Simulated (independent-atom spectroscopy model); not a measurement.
Ion backscattering of Ca₇Ni₄Sn₁₃

Material: Ca₇Ni₄Sn₁₃, density 5.911 g/cm³ (from a DFT-relaxed cell). Calculated for a thin film: kinematic factor at the mean atomic weight, Rutherford cross section in the laboratory frame with L'Ecuyer screening, area = atoms × cross section. Energy loss, isotope splitting and nuclear resonances are left out, resolution is ideal, and atoms about as light as the ion give no peak.

Conditions: 1.5 MeV ⁴He ions, scattering angle 150°.

| energy (keV) | assignment | relative intensity | kinematic factor | cross section (b/sr) |
| --- | --- | --- | --- | --- |
| 1032 | Ca | 8.6 | 0.6879 | 1.04 |
| 1162 | Ni | 9.7 | 0.7750 | 2.05 |
| 1323 | Sn | 100.0 | 0.8817 | 6.52 |

Q: How do the shares of the listed intensity compare with the atomic fractions?

A: Sn: 84.6 % of the intensity, 54.2 % of the atoms; Ni: 8.2 % of the intensity, 16.7 % of the atoms; Ca: 7.2 % of the intensity, 29.2 % of the atoms. The Rutherford cross section grows roughly as Z².
